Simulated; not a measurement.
Values for one crystal, relaxed and computed with DFT-PBE with PAW potentials; other levels are named.

Volume per atom: 16.32 Å³
Electronic character: metallic (no gap)
Bulk modulus (Birch–Murnaghan fit): 121 GPa
Density of states at the Fermi level: 0.82 states/eV per atom (mean over ±0.08 eV)
Formation energy from the elements (no fitted shifts): -0.29 eV/atom
Pressure derivative B′: 3.8

Task: Pick the material that matches.
A) Si2Mo, Fddd (Si on 16f, Mo on 8a)
B) TiTe2, anatase
C) Ti5Si, R32 (Ti on 6c, Ti on 9d, Si on 3b)
D) YbSi2, Fddd (Si on 16f, Yb on 8a)

Result: C, Ti5Si, R32 (Ti on 6c, Ti on 9d, Si on 3b)

The workflow started from a Materials Project entry (that database holds measured and hypothetical structures alike); the Crystallography Open Database copy checked does not list it. Its standing as an ambient phase is unchecked. Symmetry was held in the PBE relaxation; whether a distortion lowers the energy is not shown. The run is not spin-polarised. The references are the lowest solids computed at this level, not always the standard phases.

Potentials: the later of the program's two PAW sets.
